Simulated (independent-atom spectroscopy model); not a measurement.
Simulated ion backscattering from a thin film (Rutherford cross sections with L'Ecuyer screening, mean atomic weights, no energy loss or resonances); ideal resolution, and atoms about as light as the ion give no peak. Conditions: 2 MeV ⁴He ions, scattering angle 150°.

Question: Which composition gives this spectrum?

```csv
energy (keV),relative intensity
770,6.2
1591,24.0
1763,100.0
```

In this model the signal per atom, relative to the largest, is 0.0231 for the peak at 770, 0.360 for the peak at 1591, 1.00 for the peak at 1763.

A. Zn₂SnO₄
B. ZnSn₂O₅
C. Zn₂Sn₃O₈
D. Zn₃Sn₂O₇

Answer: C. Assignments: 770 O, 1591 Zn, 1763 Sn. Intensity over signal per atom gives O 6.2/0.0231 ≈ 270, Zn 24.0/0.360 ≈ 67, Sn 100.0/1.00 ≈ 100, in the ratio 8 : 2 : 3.
